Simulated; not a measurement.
AlRh (CsCl type)

```
AlRh
1.0
    2.94881     0.00000     0.00000
    0.00000     2.94881     0.00000
    0.00000     0.00000     2.94881
Al Rh
1 1
Cartesian
  0.00000   0.00000   0.00000
  1.47440   1.47440   1.47440
```

The slice is a {100} plane (indices of the conventional cell) through the point (0.000, 0.000, 0.000) (fractional), spanned by u = [100] and v = [010] in vectors of this cell: u (2.95 Å) and v (2.95 Å, at 90° to u). It covers one period; positions are fractions (u, v).

Calculation: LDA (plane waves to 420 eV, PAW, scalar-relativistic). k mesh 16×16×16. These are valence fields of a PAW run, semicore shells included where kept as valence: close to a nucleus they are smooth pseudo fields. AlRh is run without spin polarisation. AlRh was relaxed with its symmetry unable to fall. This structure of AlRh comes from the Materials Project and wasn't matched to a measured cell, so whether it has been observed is unchecked.

Three fields on this plane, each scaled to ten steps between its own extremes (0 low, 9 high; the total valence density on a logarithmic scale, the potential cut 8 eV below its top; x marks points blanked near nuclei; v = 0 in the bottom row):

Map A
```
|xxxxxxx5554555xxxxxx|
|xxxxxxx7654567xxxxxx|
|xxxxxxx8654568xxxxxx|
|xxxxxx986434689xxxxx|
|xxxxx99753335799xxxx|
|xxxx9975422245799xxx|
|55788754211124578875|
|55666542100012456665|
|55554321000001234555|
|44443321000001233444|
|55554321000001234555|
|55666542100012456665|
|55788754211124578875|
|xxxx9975422245799xxx|
|xxxxx99753335799xxxx|
|xxxxxx986434689xxxxx|
|xxxxxxx8654568xxxxxx|
|xxxxxxx7654567xxxxxx|
|xxxxxxx5554555xxxxxx|
|xxxxxxx5554555xxxxxx|
```

Map B
```
|xxxxxxx2100012xxxxxx|
|xxxxxxx3211123xxxxxx|
|xxxxxxx3221223xxxxxx|
|xxxxxx554333455xxxxx|
|xxxxx56555455565xxxx|
|xxxx5666666666665xxx|
|22335566777776655332|
|11224567888887654221|
|00123567899987653210|
|00113467899987643110|
|00123567899987653210|
|11224567888887654221|
|22335566777776655332|
|xxxx5666666666665xxx|
|xxxxx56555455565xxxx|
|xxxxxx554333455xxxxx|
|xxxxxxx3221223xxxxxx|
|xxxxxxx3211123xxxxxx|
|xxxxxxx2100012xxxxxx|
|xxxxxxx2100012xxxxxx|
```

Map C
```
|xxxxxxx0578750xxxxxx|
|xxxxxxx1688861xxxxxx|
|xxxxxxx3689863xxxxxx|
|xxxxxx157999751xxxxx|
|xxxxx04789998740xxxx|
|xxxx1468999998641xxx|
|00135789999999875310|
|55667899999999987665|
|77889999999999999887|
|88899999999999999988|
|77889999999999999887|
|55667899999999987665|
|00135789999999875310|
|xxxx1468999998641xxx|
|xxxxx04789998740xxxx|
|xxxxxx157999751xxxxx|
|xxxxxxx3689863xxxxxx|
|xxxxxxx1688861xxxxxx|
|xxxxxxx0578750xxxxxx|
|xxxxxxx0578750xxxxxx|
```

Assign the maps to these fields: electron localisation function (ELF); valence electron density; electrostatic potential energy of an electron, from the cell's mean.

A is the electron localisation function (ELF); B is the valence electron density; C is the electrostatic potential energy of an electron, from the cell's mean.
